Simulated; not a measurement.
A starting guess for WSe$_{2}$:

```yaml
crystal:
  lattice:
    - [-2.55420, 2.55420, 6.42026]
    - [2.55420, -2.55420, 6.42026]
    - [2.55420, 2.55420, -6.42026]
  atoms:
    - { symbol: W, position: [0.50000, 0.50000, 0.00000] }
    - { symbol: W, position: [0.25000, 0.75000, 0.50000] }
    - { symbol: Se, position: [0.29190, 0.29190, 0.00000] }
    - { symbol: Se, position: [0.04190, 0.54190, 0.50000] }
    - { symbol: Se, position: [0.45810, 0.95810, 0.50000] }
    - { symbol: Se, position: [0.70810, 0.70810, 0.00000] }
```

Task: What pressure and largest force component does plane-wave PAW PBE find here?

Result: -8.7 GPa and 0.76 eV/Å.

Task: Cell and atoms are relaxed under the start's symmetry. What changes?

Result: The volume shrinks by 12.5 % and the energy changes by -100 meV/atom; space group I4_1/amd. Structure at the end of this first relaxation, on a coarse k-mesh:
```yaml
crystal:
  lattice:
    - [-2.50306, 2.50306, 5.84668]
    - [2.50306, -2.50306, 5.84668]
    - [2.50306, 2.50306, -5.84668]
  atoms:
    - { symbol: W, position: [0.50000, 0.50000, 0.00000] }
    - { symbol: W, position: [0.25000, 0.75000, 0.50000] }
    - { symbol: Se, position: [0.28370, 0.28370, 0.00000] }
    - { symbol: Se, position: [0.03370, 0.53370, 0.50000] }
    - { symbol: Se, position: [0.46630, 0.96630, 0.50000] }
    - { symbol: Se, position: [0.71630, 0.71630, 0.00000] }
```

A made-up cell: these elements were put on the sites of a structure type; neither database checked (COD, Materials Project) lists it. It is not the phase usual at ambient conditions (space group No. 194). Symmetry was held in the PBE relaxation; its stability against distortions is not shown here. No spin polarisation was allowed. Spin–orbit coupling is left out wherever it is not named.

Potentials: the later of the program's two PAW sets.
